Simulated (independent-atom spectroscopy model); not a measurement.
**X-ray reflectivity of GaP / CuO / TaN / La₂O₃ / MgO**

Model calculation of the specular X-ray reflectivity by Parratt recursion with Névot-Croce roughness and Henke factors; no beam divergence or background; θ is the grazing angle of incidence, not 2θ. Photon energy 8047.8 eV; layers from the top.

```csv
layer,density (g/cm³),thickness (nm),roughness of its top (nm)
GaP,3.96,37.5,0.36
CuO,6.03,6.61,0.92
TaN,13.2,14.9,0.92
La₂O₃,6.2,17.1,0.16
MgO,3.58,substrate,0.43
```

```
θ (°)  log₁₀ R
 0.06    -0.01
 0.07    -0.01
 0.08    -0.01
 0.09    -0.01
  0.1    -0.01
 0.11    -0.01
 0.12    -0.01
 0.13    -0.01
 0.14    -0.01
 0.15    -0.02
 0.16    -0.02
 0.17    -0.02
 0.18    -0.02
 0.19    -0.02
  0.2    -0.03
 0.21    -0.03
 0.22    -0.03
 0.23    -0.04
 0.24    -0.04
 0.25    -0.05
 0.26    -0.07
 0.27    -0.11
 0.28    -0.25
 0.29    -2.93
  0.3    -0.28
 0.31    -0.19
 0.32    -0.26
 0.33    -0.47
 0.34    -0.50
 0.35    -0.27
 0.36    -0.20
 0.37    -0.20
 0.38    -0.27
 0.39    -0.38
  0.4    -0.43
 0.41    -0.35
 0.42    -0.29
 0.43    -0.30
 0.44    -0.38
 0.45    -0.55
 0.46    -0.74
 0.47    -0.76
 0.48    -0.73
 0.49    -0.79
  0.5    -1.00
 0.51    -1.41
 0.52    -2.16
 0.53    -2.67
 0.54    -2.25
 0.55    -2.23
```

The reflectivity stays below one half from 0.43° on. Away from its ends the grid shows 5 minima deeper than 0.02 in log₁₀ R, and log₁₀ R is -2.2 at 0.55°.
